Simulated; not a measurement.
# Is this RbH6Pt stable against decomposition?

These are results of DFT PBE, scalar-relativistic, plane waves, PAW, not measurements. All cells share a 420 eV cutoff and Γ-centred k meshes spaced at most about 0.3 Å⁻¹ (about 0.25 or finer for metals, 2π included). No spin polarisation.

Formation energies are uncorrected and refer to the elements' standard structures at the same level (H₂ as a molecule).

All energies are static (0 K, no zero-point motion). Weakly bound directions are ill-defined at this level, which has no dispersion term (RbH6Pt P6/mmm). Spin–orbit coupling, which can matter for Pt, is left out. With hydrogen, zero-point motion can shift formation energies by some tens of meV/atom.

The competitors are the elements and 4 reference phases of this chemical system (from databases or known types: Rb2H4Pt, Rb2H6Pt, Rb3H5Pt, RbH), relaxed at the same level; other known phases may be missing.

The candidate was reached from: random cell.

```cif
data_structure
_symmetry_space_group_name_H-M 'P6/mmm'
_symmetry_Int_Tables_number 191
_cell_length_a 7.4166
_cell_length_b 7.4166
_cell_length_c 6.0162
_cell_angle_alpha 90.000
_cell_angle_beta 90.000
_cell_angle_gamma 120.000
_cell_volume 286.59
loop_
_atom_site_label
_atom_site_type_symbol
_atom_site_symmetry_multiplicity
_atom_site_Wyckoff_symbol
_atom_site_fract_x
_atom_site_fract_y
_atom_site_fract_z
_atom_site_occupancy
Rb1 Rb 1 a 0.00000 0.00000 0.00000 1
H1 H 6 l 0.52922 0.47078 0.00000 1
Pt1 Pt 1 b 0.00000 0.00000 0.50000 1
```

Problem. Where does it stand against these competitors?

Solution. Not stable. Its formation energy is 0.369 eV/atom. The lowest competing mixture at this composition is this:

```csv
phase,space group,source,share of atoms,ΔE_f (eV/atom)
H₂ gas,-,element,0.3750,0.000
Pt,-,element,0.0625,0.000
Rb2H6Pt,Fm-3m (No. 225),Materials Project,0.5625,-0.397
```

The mixture lies at -0.223 eV/atom, and the candidate lies 0.59 eV/atom above it. The candidate matches no cell in the subsets of the Crystallography Open Database and the Materials Project at hand. Such a cell could exist only far from equilibrium. It holds H–H pairs as short as in free H₂ molecules (shortest 0.75 Å).
